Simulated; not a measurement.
Mg:
```
CELL_PARAMETERS angstrom
      1.57004     0.90647     7.60709
     -1.57004     0.90647     7.60709
      0.00000    -1.81293     7.60709
ATOMIC_POSITIONS crystal
  Mg 0.00000 0.00000 0.00000
  Mg 0.22204 0.22204 0.22204
  Mg 0.77796 0.77796 0.77796
```

Relaxed with LDA. Special points in fractions of this cell's reciprocal vectors: Γ (0.000, 0.000, 0.000); T (0.500, 0.500, 0.500); H2 (0.824, 0.176, 0.500); H0 (0.500, -0.176, 0.176); L (0.500, 0.000, 0.000); S0 (0.338, -0.338, 0.000); S2 (0.662, 0.000, 0.338); F (0.500, 0.000, 0.500).

Q: List the band energies nearest the Fermi level at these points for DFT-LDA with PAW potentials.

A: In eV from the Fermi level; about four levels below and three above (degenerate sets whole), none deeper than 8.9 eV; points with the same levels are listed once.

| k | below | above |
|---|---|---|
| Γ | -7.16 -4.59 -4.58 | 2.78 2.78 11.39 11.39 |
| T | -6.52 -6.50 -1.70 -1.21 | 7.97 7.99 11.22 11.22 |
| H2 | -0.47 -0.41 -0.36 -0.36 | 0.92 1.83 2.78 |
| L | -2.16 -2.13 -0.84 -0.09 | 1.00 1.31 5.83 |
| S0 | -0.51 -0.44 -0.43 | 0.04 0.61 2.11 |
| F | -1.97 -1.91 -1.37 -0.81 | 1.94 2.37 4.44 |

Space group R-3m (9R (Sm type)). The first step of the workflow began from a Materials Project structure, measured or hypothetical; the Crystallography Open Database copy checked does not list it. It is not the phase usual at ambient conditions (space group No. 194). Symmetry was held in the LDA relaxation; of distortions, only those at the zone centre were tested.

Potentials: the later of the program's two PAW sets.
